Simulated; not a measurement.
TePt (Cmcm), relaxed and computed with several functionals (plane waves, PAW).

```csv
functional,a (Å),c (Å),V (Å³/atom),ΔH_f (eV/atom)
PBE,3.994,3.930,21.11,-0.12
PBEsol,3.937,3.891,20.16,-0.15
r²SCAN,(withheld),(withheld),(withheld),(withheld)
```

Task: Complete the blanks.

Result: 
- r²SCAN, a (Å): 3.982
- r²SCAN, c (Å): 3.889
- r²SCAN, V (Å³/atom): 20.89
- r²SCAN, ΔH_f (eV/atom): -0.11

Typed or built starts, not in the databases checked: TePt, Cmcm (Te on 4c, Pt on 4c). All cells were relaxed under the symmetry of their starts (and spin orders); stability against distortions was not tested throughout. Named crystals with no word on spin ran without spin polarisation. Spin–orbit coupling is left out wherever it is not named.

Potentials: the earlier of the program's two PAW sets. The files were generated under PBE; for other functionals the program regenerates the frozen cores, and for LDA and PBEsol the local potential too.

The program is a plane-wave DFT code.

Formation energies count from the lowest solids of the elements computed at the same level, not from gases.
